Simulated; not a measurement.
An input:

Input:
```yaml
crystal:
  lattice:
    - [1.8033825131, 1.0411833794, 9.8933786913]
    - [-1.8033825131, 1.0411833794, 9.8933786913]
    - [0.0, -2.0823667588, 9.8933786913]
  atoms:
    - { symbol: Hf, position: [0.2100991558, 0.2100991558, 0.2100991558] }
    - { symbol: Hf, position: [0.7899008442, 0.7899008442, 0.7899008442] }
    - { symbol: Br, position: [0.3899822986, 0.3899822986, 0.3899822986] }
    - { symbol: Br, position: [0.6100177014, 0.6100177014, 0.6100177014] }
    - { symbol: N, position: [0.1376680048, 0.1376680048, 0.1376680048] }
    - { symbol: N, position: [0.8623319952, 0.8623319952, 0.8623319952] }
kpoints:
  mp_grid: { grid: [9, 9, 9] }
hamiltonian:
  xc: r2scan
  dispersion: d4
  pseudopotentials: { kind: paw }
scf:
  occupations: { method: gaussian, width: 0.01 }
relax:
  f_tol: 0.01
  max_steps: 60
  cell: { stress_tol: 0.015 }
output: { eigenvalues: true }
```

### Question
How many symmetry operations and irreducible k-points will the run report?

### Answer
12 operations, 85 of 729 k-points.

### Question
With a cutoff of 500 eV, how many plane waves at Γ?

### Answer
2887.

It took very roughly 4 core-minutes on shared server cores.

Space group R-3m. The workflow started from a Materials Project entry (that database holds measured and hypothetical structures alike); the Crystallography Open Database copy checked does not list it. COD files the formula under space group No. 59, so this cell is another polymorph or a model. Its standing as an ambient phase is unchecked. Symmetry was held in the r²SCAN+D4 relaxation; whether a distortion lowers the energy is not shown. No spin polarisation was allowed. Spin–orbit coupling is left out wherever it is not named.

Potentials: the later of the program's two PAW sets.

The program is a plane-wave DFT code.
